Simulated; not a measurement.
Input file:

```yaml
crystal:
  lattice:
    - [6.1222631435, 0.0, 0.0]
    - [0.0, 6.1222631435, 0.0]
    - [0.0, 0.0, 5.7731111887]
  atoms:
    - { symbol: Sn, position: [0.0, 0.0, 0.5] }
    - { symbol: Sn, position: [0.5, 0.0, -0.0235364716] }
    - { symbol: Sn, position: [0.0, 0.5, 0.0235364716] }
    - { symbol: As, position: [0.2726742133, 0.7249817942, 0.2886211912] }
    - { symbol: As, position: [0.7273257867, 0.2750182058, 0.2886211912] }
    - { symbol: As, position: [0.2750182058, 0.2726742133, 0.7113788088] }
    - { symbol: As, position: [0.7249817942, 0.7273257867, 0.7113788088] }
basis:
  ecutwfc: 420
kpoints:
  mp_grid: { grid: [6, 6, 6] }
hamiltonian:
  xc: pbe
scf:
  occupations: { method: gaussian, width: 0.05 }
output:
  forces: true
  stress: true
  eigenvalues: true
```

Run as
```bash
dft run input.yaml --threads 1 --pin off --max-ram 2560MiB --backend cpu --events-out ev --progress --plain --runs-dir out
```

These are results of an electronic-structure code, DFT PBE, scalar-relativistic, plane waves, PAW, not measurements.

From the run's log, abridged (final results; tables in files aren't shown):

```
SCF 1 converged in 7 iterations: F = -37497.149745 eV  dr2 = 4.41e-8
SCF converged after 7 iterations
Free energy (F): -37497.149745 eV
Harris-Foulkes:  -37497.149745 eV  (|F-HF|=1.05e-9)
Internal energy: -37497.149703 eV  (E = F + TS)
E sigma→0 (E₀):  -37497.149724 eV
Entropy (-TS):   -0.000042 eV (-0.006 meV/atom)
Fermi energy:    6.748351 eV
--- Per-component energies (eV) ---
  E_band       = -1504.990035
  E_kinetic    = 964.413906
  E_local      = -11393.493408  (includes V_loc(G=0)·N_el)
  E_nonlocal   = -2779.501241
  E_hartree    = 6221.846591
  E_xc         = -1458.514523
  E_vxc        = -597.229260  (∫ρ·V_xc dr)
  E_paw        = -19752.934646  (= ΣΔE_a)
  E_vpaw       = -142.856981  (= ΣTr[D̂ρ^β])
  E_aug_tail   = 0.000031  (compensation charges beyond the density's cutoff)
  E_ewald      = -9298.966413
  E_smearing   = -0.000042  (= −TS)
--- Forces (eV/Å), atoms counted from 1 ---
  atom   1  Sn     0.00000000     0.00000000     0.00000000
  atom   2  Sn     0.00000000     0.00000000     0.91013202
  atom   3  Sn     0.00000000     0.00000000    -0.91013202
  atom   4  As     0.56216724     0.17098055    -0.11411005
  atom   5  As    -0.56216724    -0.17098055    -0.11411005
  atom   6  As    -0.17098055     0.56216724     0.11411005
  atom   7  As     0.17098055    -0.56216724     0.11411005
--- Stress (GPa, compression-positive) ---
       -1.643765       0.000000       0.000000
        0.000000      -1.643765       0.000000
        0.000000       0.000000      -1.258926
  P = ⅓ Tr σ = -1.5155 GPa (-15.155 kbar)
--- Band table (eV; the first three rows and the last of 44) ---
  k-point 0: bands = ["-28.3371", "-28.3369", "-28.3366", "-28.3366", "-28.3336", "-28.3330", "-28.3330", "-28.3330", "-28.3065", "-28.3059", "-28.3059", "-28.3053", "-28.2990", "-28.2986", "-28.2984", "-28.2984", "-28.2914", "-28.2902", "-28.2902", "-28.2899", "-14.5227", "-14.5227", "-14.5143", "-14.5005", "-14.5005", "-14.4931", "-14.4852", "-14.4813", "-14.4805", "-14.4665", "-14.4613", "-14.4508", "-14.4508", "-14.4364", "-14.4308", "-5.0552", "-3.1981", "-3.1981", "-3.0612", "-0.3691", "-0.3643", "2.0031", "3.9705", "3.9705", "4.2397", "5.0529", "5.0529", "5.2644", "6.4812", "6.6412", "6.6412", "6.8188", "7.3463", "7.6905", "8.3761", "8.3761", "8.6012", "10.2550", "10.2550", "10.3059", ...
  k-point 1: bands = ["-28.3371", "-28.3368", "-28.3366", "-28.3366", "-28.3336", "-28.3331", "-28.3331", "-28.3330", "-28.3065", "-28.3059", "-28.3059", "-28.3053", "-28.2990", "-28.2986", "-28.2984", "-28.2984", "-28.2913", "-28.2902", "-28.2902", "-28.2899", "-14.5225", "-14.5225", "-14.5134", "-14.4995", "-14.4995", "-14.4934", "-14.4851", "-14.4818", "-14.4804", "-14.4662", "-14.4613", "-14.4522", "-14.4522", "-14.4366", "-14.4310", "-4.9665", "-3.2920", "-3.1888", "-3.1888", "-0.3717", "-0.0819", "1.9925", "3.9392", "3.9532", "3.9532", "4.9428", "4.9428", "5.0335", "5.9583", "6.4910", "6.4910", "7.2130", "7.8904", "7.9942", "8.7435", "8.7435", "8.8469", "10.0303", "10.5931", "10.5931", ...
  k-point 2: bands = ["-28.3371", "-28.3368", "-28.3366", "-28.3366", "-28.3335", "-28.3331", "-28.3331", "-28.3331", "-28.3065", "-28.3059", "-28.3059", "-28.3053", "-28.2990", "-28.2986", "-28.2984", "-28.2984", "-28.2912", "-28.2902", "-28.2902", "-28.2900", "-14.5221", "-14.5221", "-14.5114", "-14.4971", "-14.4971", "-14.4941", "-14.4853", "-14.4822", "-14.4802", "-14.4657", "-14.4613", "-14.4554", "-14.4554", "-14.4370", "-14.4314", "-4.7072", "-3.7838", "-3.1701", "-3.1701", "-0.2950", "0.4080", "1.9158", "3.4690", "3.8490", "3.8490", "4.6813", "4.9572", "4.9572", "5.4064", "6.0439", "6.0439", "7.6327", "8.6200", "8.7039", "9.1439", "9.7815", "9.7815", "10.0403", "11.2630", "11.2630",  ...
  k-point 43: bands = ["-28.3368", "-28.3367", "-28.3367", "-28.3367", "-28.3333", "-28.3333", "-28.3333", "-28.3330", "-28.3064", "-28.3060", "-28.3060", "-28.3053", "-28.2990", "-28.2986", "-28.2984", "-28.2984", "-28.2910", "-28.2903", "-28.2903", "-28.2901", "-14.5291", "-14.5147", "-14.5010", "-14.5010", "-14.5005", "-14.4936", "-14.4847", "-14.4847", "-14.4835", "-14.4657", "-14.4657", "-14.4539", "-14.4539", "-14.4347", "-14.4315", "-3.9078", "-3.8203", "-3.8203", "-3.3063", "0.0424", "0.0424", "0.1541", "3.0011", "5.2736", "5.3390", "5.3390", "5.5854", "5.8672", "5.8672", "6.0001", "6.0067", "7.2881", "7.2881", "7.8522", "9.7184", "9.9463", "10.1432", "10.6880", "10.9234", "10.9234", ...
```

The run converged.

It took 40 s on 1 thread of Intel(R) Xeon(R) Platinum 8259CL CPU @ 2.50GHz (Skylake/Cascade Lake) (shared host), peak memory 0.74 GiB.